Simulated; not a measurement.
Input and command of a plane-wave DFT calculation:

```yaml
crystal:
  lattice:
    - [4.2074854363, 0.0, 0.0]
    - [0.0, 4.2074854363, 0.0]
    - [0.0, 0.0, 4.2074854363]
  atoms:
    - { symbol: Mn, position: [0.6365232049, 0.1365232049, 0.3634767951], spin: 1.23 }
    - { symbol: Mn, position: [0.1365232049, 0.3634767951, 0.6365232049], spin: 1.23 }
    - { symbol: Mn, position: [0.3634767951, 0.6365232049, 0.1365232049], spin: 1.23 }
    - { symbol: Mn, position: [0.8634767951, 0.8634767951, 0.8634767951], spin: 1.23 }
    - { symbol: C, position: [0.3429595425, 0.8429595425, 0.6570404575], spin: -0.17 }
    - { symbol: C, position: [0.8429595425, 0.6570404575, 0.3429595425], spin: -0.17 }
    - { symbol: C, position: [0.6570404575, 0.3429595425, 0.8429595425], spin: -0.17 }
    - { symbol: C, position: [0.1570404575, 0.1570404575, 0.1570404575], spin: -0.17 }
basis:
  ecutwfc: 420
kpoints:
  mp_grid: { grid: [6, 6, 6] }
hamiltonian:
  xc: pbe
scf:
  occupations: { method: gaussian, width: 0.1 }
output:
  forces: true
  stress: true
  eigenvalues: true
  populations: true
magnetization:
  spin_polarized: true
relax:
  adjacent_minimum: "off"
  f_tol: 0.05
  max_steps: 60
  cell: { stress_tol: 0.5 }
```

```bash
dft run input.yaml --threads 2 --pin off --max-ram 5120MiB --backend cpu --events-out ev --progress --plain --runs-dir out
```

Processor: Intel(R) Xeon(R) Processor @ 2.50GHz (Skylake/Cascade Lake), 2 threads, on a host shared with other jobs.

Q: Estimate time, memory and problem size.

A: About 2.6 min on 2 threads of Intel(R) Xeon(R) Processor @ 2.50GHz (Skylake/Cascade Lake) (shared host), peak memory 0.46 GiB. It solves 49 bands at 24 k points (the mesh reduced by the symmetry that the task leaves, which can be less than the crystal's) with about 1309 plane waves (on the last cell), in 72 SCF iterations over 7 ionic steps.
